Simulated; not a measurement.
Input and command of a calculation (plane waves; scalar-relativistic PAW potentials unless the input names others):

```yaml
crystal:
  lattice:
    - [3.2116655602, 0.0, 0.0]
    - [-1.6058327801, 2.7813839636, 0.0]
    - [0.0, 0.0, 9.5617499986]
  atoms:
    - { symbol: Na, position: [0.6666666667, 0.3333333333, 0.7642123067] }
    - { symbol: Na, position: [0.3333333333, 0.6666666667, 0.2642123067] }
    - { symbol: Fe, position: [0.0, 0.0, 0.5233589877] }
    - { symbol: Fe, position: [0.0, 0.0, 0.0233589877] }
    - { symbol: "N", position: [0.3333333333, 0.6666666667, 0.5570687056] }
    - { symbol: "N", position: [0.6666666667, 0.3333333333, 0.0570687056] }
basis:
  ecutwfc: 420
kpoints:
  mp_grid: { grid: [15, 15, 4] }
hamiltonian:
  xc: pbe
scf:
  max_iter: 80
output:
  forces: true
  eigenvalues: true
  stress: true
```

```bash
dft run input.yaml --threads 1 --pin off --max-ram 2560MiB --backend cpu --events-out ev --progress --plain --runs-dir out
```

**Question.** What is wrong with this input?

**Answer.** The program refuses it, because of no occupation method (scf.occupations: {"method": "gaussian", "width": 0.05} → not typed). With the sound run's settings it is accepted.

Abridged log:
```
Error: YAML parse error: `scf.occupations.method` is required: fixed only where the cell keeps a band gap throughout the run, explicit beside scf.occupations.values (under evaluate: without them), else a smearing such as fermi_dirac (scf.occupations.width is optional; its entry in the input reference gives the default)
```